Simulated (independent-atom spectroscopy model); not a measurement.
k-ratios are calculated against notional pure-element standards by Monte Carlo with 8000 tracks; absorption is included, secondary fluorescence is not, and H to Be give no line.

**Question.** At 20 keV and take-off angle 52.5° a compound of density 7.42 g/cm³ gives the k-ratios Al Kα 0.250, Ir Mα 0.567. It holds only these elements. What is its simplest formula?

**Answer.** The composition follows by iterating the matrix correction: Al₃Ir, with mass fractions Al 29.6 %, Ir 70.4 %. The matrix corrections, mass fraction over k-ratio, are Al 1.19, Ir 1.24; the escaping fractions of the generated X-rays are Al 0.61, Ir 0.63.

Run: 0.81 s of CPU time on 1 thread of Intel(R) Xeon(R) Processor @ 2.60GHz (shared host), peak memory 0.87 GiB. The time includes the standards where they had not yet been cached.
